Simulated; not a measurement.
All numbers below come from an electronic-structure code, DFT PBE, scalar-relativistic, plane waves, PAW, and for the lanthanide a 4f-in-core norm-conserving potential. Settings: cutoff 690 eV, Γ-centred meshes spaced at most about 0.3 Å⁻¹, and about 0.25 Å⁻¹ or finer for metals (2π included), Gaussian smearing. No spin polarisation.

Temperature and zero-point effects are left out.

Two forms of TmH2W were relaxed alike.

1.

```cif
data_structure
_symmetry_space_group_name_H-M 'P4/mmm'
_symmetry_Int_Tables_number 123
_cell_length_a 4.0566
_cell_length_b 4.0566
_cell_length_c 2.8181
_cell_angle_alpha 90.000
_cell_angle_beta 90.000
_cell_angle_gamma 90.000
_cell_volume 46.37
loop_
_atom_site_label
_atom_site_type_symbol
_atom_site_symmetry_multiplicity
_atom_site_Wyckoff_symbol
_atom_site_fract_x
_atom_site_fract_y
_atom_site_fract_z
_atom_site_occupancy
Tm1 Tm 1 c 0.50000 0.50000 0.00000 1
H1 H 2 e 0.00000 0.50000 0.50000 1
W1 W 1 a 0.00000 0.00000 0.00000 1
```

2.

```cif
data_structure
_symmetry_space_group_name_H-M 'P-6m2'
_symmetry_Int_Tables_number 187
_cell_length_a 3.2310
_cell_length_b 3.2310
_cell_length_c 5.3575
_cell_angle_alpha 90.000
_cell_angle_beta 90.000
_cell_angle_gamma 120.000
_cell_volume 48.44
loop_
_atom_site_label
_atom_site_type_symbol
_atom_site_symmetry_multiplicity
_atom_site_Wyckoff_symbol
_atom_site_fract_x
_atom_site_fract_y
_atom_site_fract_z
_atom_site_occupancy
Tm1 Tm 1 b 0.00000 0.00000 0.50000 1
H1 H 2 i 0.66667 0.33333 0.66943 1
W1 W 1 e 0.66667 0.33333 0.00000 1
```

Question: Which form is favoured at zero pressure, and by what margin per atom?

Answer: Cell 2 is lower, by 0.50 eV/atom. Cell 1 has space group P4/mmm (No. 123), 11.6 Å³/atom and no gap on its mesh; cell 2 has space group P-6m2 (No. 187), 12.1 Å³/atom and no gap. Counting H atoms around Tm and W (those within 1.25 times the shortest such distance or 1.15 times the sum of covalent radii, 1.27 where that leaves under three), cell 1 has Tm 8, W 8 and cell 2 has Tm 6, W 2. The lower one is the more open, so pressure narrows the difference. Even the lower one lies +0.18 eV/atom against the reference forms of the elements (uncorrected), so neither is stable at this level. Both come from invented guesses.

These runs have no spin–orbit coupling, which can matter for W. With hydrogen, zero-point motion can shift such differences by 10 meV/atom or more. Cells relaxed within their symmetry can be saddle points.

The lanthanide is trivalent by construction, without f bands, f moments or other valences.
